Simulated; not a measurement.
Values for one crystal, relaxed and computed with r²SCAN (plane waves, PAW); other levels are named.

| Property | Result |
|---|---|
| Volume per atom | 11.89 Å³ |
| Band gap | 0.63 eV (indirect) |
| Electron effective mass | 2.0, 3.2, 16 mₑ (principal values) |
| Hole effective mass | 3.1, 12, 20 mₑ (principal values) |
| Pressure derivative B′ | 4.6 |
| Bulk modulus (Birch–Murnaghan fit) | 168 GPa |
| Smallest direct gap on the standard path | 0.75 eV |

Problem. Pick the material that matches.
A. MgSe, wurtzite
B. K2MgH4, I4/mmm (K on 4e, Mg on 2a, H on 4c, H on 4e)
C. BaZrO3, nearly cubic perovskite
D. La2MgVO6, R-3 (La on 6c, Mg on 3b, V on 3a, O on 18f)

Solution. D, La2MgVO6, R-3 (La on 6c, Mg on 3b, V on 3a, O on 18f)

The workflow started from a Materials Project entry (that database holds measured and hypothetical structures alike); the Crystallography Open Database copy checked does not list it. With Mg and V taken as one species the cell has the higher symmetry R-3c, so it may be an ordered model of a mixed-site phase. Whether it is the stable phase at ambient conditions was not checked. The r²SCAN relaxation kept the symmetry of its start; whether a distortion lowers the energy is not shown. Magnetic state: ferromagnetic, chosen from 3 collinear starts compared on coarse meshes (ties went to the first, and starts can fall back to one state), not a proven ground state. Other orbital occupations within this spin state were not tried. No Hubbard U is applied. Spin–orbit coupling is left out wherever it is not named.

Potentials: the later of the program's two PAW sets.
